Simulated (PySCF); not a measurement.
Data sheet of C3H7BO2 (SMILES OB1CC(O)C1)

**Molecular properties.** Highest occupied level: -9.02 eV (M06-2X/def2-TZVP, PySCF) [1]. Highest occupied level: -5.94 eV (PBE/def2-TZVP, PySCF) [1]. Highest occupied level: -5.95 eV (PBE/def2-TZVP, PySCF) [2]. Highest occupied level: -6.26 eV (r2SCAN/def2-TZVP, PySCF) [2]. Orbital gap: 10.17 eV (M06-2X/def2-TZVP, PySCF) [1]. Orbital gap: 5.16 eV (PBE/def2-TZVP, PySCF) [1]. Orbital gap: 5.17 eV (PBE/def2-TZVP, PySCF) [2]. Orbital gap: 5.86 eV (r2SCAN/def2-TZVP, PySCF) [2].

[1] gas phase, geometry B3LYP-D3(BJ)/def2-SVP. [2] gas phase, geometry r2SCAN-D4/def2-SVP.

Levels differ between rows, so values are not all on one footing.
